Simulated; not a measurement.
Na2S (anti-fluorite), relaxed with PBEsol (plane waves, PAW): a = b = c = 6.501 Å, α = β = γ = 90.00°.

```
Property                         Value
-------------------------------  -----
gap (eV)                          2.43
ΔH_f (eV/atom)                   -1.07
B₀ by P(V) fit (GPa)              29.5
electron conductivity mass (mₑ)   0.28
```

### Question
The same phase is relaxed and computed with LDA in the same code. What are the cell and these values now?

### Answer
a = b = c = 6.3836 Å, α = β = γ = 90.00°.

- gap (eV): 2.49
- ΔH_f (eV/atom): -1.12
- B₀ by P(V) fit (GPa): 33.6
- electron conductivity mass (mₑ): 0.27

All cells were relaxed under the symmetry of their starts (and spin orders); stability against distortions was not tested throughout.

Potentials: the later of the program's two PAW sets.

The program is a plane-wave DFT code.

Formation energies count from the lowest solids of the elements computed at the same level, not from gases.
